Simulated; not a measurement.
BeCdO₂ in space group P3m1 (No. 156; Cd on 1b, O on 1b, Be on 1c, O on 1c), DFT-PBE with PAW potentials. The conduction-band minimum lies at Γ, with 1 equivalent valley. Second derivatives d²E/dk² of the lowest band at one valley (eV·Å²), along Cartesian directions:

```tsv
direction	d²E/dk²
[100]	34.41
[010]	34.41
[001]	32.15
[110]	34.41
[101]	33.28
[011]	33.28
```

**Question.** Find the principal effective masses, the density-of-states mass and the conductivity mass.

**Answer.** Off-diagonal terms follow from H_xy = H[110] − (H_xx + H_yy)/2, and m*/mₑ = 7.620 eV·Å² over each eigenvalue: 0.22, 0.22, 0.24. One valley's DOS mass (m₁m₂m₃)^(1/3) = 0.23, conductivity mass 3/(Σ 1/mᵢ) = 0.23 mₑ.

**Question.** What effective density of states Nc follows at 300 K for parabolic valleys?

**Answer.** Nc = 2.509e19 × 1 × (0.23)^(3/2) ≈ 2.8e18 cm⁻³.

The start of the workflow was typed in or built on a structure type; neither database checked (COD, Materials Project) lists it. Its standing as an ambient phase is unchecked. The PBE relaxation kept the symmetry of its start; whether a distortion lowers the energy is not shown. Spin–orbit coupling is left out wherever it is not named.

Potentials: the earlier of the program's two PAW sets.

Edges and masses are those of Kohn–Sham bands, whose gap is no quasiparticle gap.
